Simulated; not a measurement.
### Question
K3AuO (anti-perovskite, Pm-3m) is relaxed with DFT-r²SCAN with PAW potentials. What lattice parameters of the conventional cell result?

### Answer
a = 5.224 Å.

### Question
Is it a metal or does it have a gap at this level?

### Answer
A gap of 0.72 eV, indirect.

The workflow started from a Materials Project entry (that database holds measured and hypothetical structures alike); the Crystallography Open Database files this formula in space group No. 221, but the cells were not matched. Whether it is the stable phase at ambient conditions was not checked. The r²SCAN relaxation kept the symmetry of its start; whether a distortion lowers the energy is not shown. Spin–orbit coupling is left out wherever it is not named.

Potentials: the later of the program's two PAW sets.
